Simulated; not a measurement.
A starting guess for Li$_{2}$Se:

```yaml
crystal:
  lattice:
    - [0.00000, 3.00250, 3.00250]
    - [3.00250, 0.00000, 3.00250]
    - [3.00250, 3.00250, 0.00000]
  atoms:
    - { symbol: Li, position: [0.25000, 0.25000, 0.25000] }
    - { symbol: Li, position: [0.75000, 0.75000, 0.75000] }
    - { symbol: Se, position: [0.00000, 0.00000, 0.00000] }
```

Problem. What pressure does the unnamed program at the r²SCAN level (PAW) find here?

Solution. -0.3 GPa.

Problem. Cell and atoms are relaxed under the start's symmetry. What changes?

Solution. The volume shrinks by 0.9 % and the energy changes by 0 meV/atom; space group Fm-3m. Structure at the end of this first relaxation, on a coarse k-mesh:
```yaml
crystal:
  lattice:
    - [0.00000, 2.99342, 2.99342]
    - [2.99342, 0.00000, 2.99342]
    - [2.99342, 2.99342, 0.00000]
  atoms:
    - { symbol: Li, position: [0.25000, 0.25000, 0.25000] }
    - { symbol: Li, position: [0.75000, 0.75000, 0.75000] }
    - { symbol: Se, position: [0.00000, 0.00000, 0.00000] }
```

The r²SCAN relaxation kept the symmetry of its start.

Potentials: the later of the program's two PAW sets.
